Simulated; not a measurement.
BeSe, in the lowest of the structures calculated here: F-43m (No. 216), cF8, zinc blende type; a = 5.129 Å, b = 5.129 Å, c = 5.129 Å, α = 90.00°, β = 90.00°, γ = 90.00°; Se 4c (0.250, 0.250, 0.250); Be 4a (0.000, 0.000, 0.000). The numbers are results of PBEsol (plane waves to 420 eV, PAW, scalar-relativistic), not measurements. Element references, the lowest calculated here: Be (P6₃/mmc), Se (P3₁21).

Total energies (eV/atom, σ → 0; comparable only within this code, potentials and settings):

```tsv
phase	E (eV/atom)
BeSe (F-43m)	-2758.081
Be (P6₃/mmc)	-90.351
Se (P3₁21)	-5424.207
```

Q: What is the formation energy of this F-43m form of BeSe from the elements?

A: E_f = -2758.081 − [1 × (-90.351) + 1 × (-5424.207)] / 2 = -0.80 eV/atom (-1.6 eV per formula unit).

Static energies, no anion corrections, no zero-point energy. Values are rounded to 0.01 eV/atom. The compounds carry no spin polarisation.
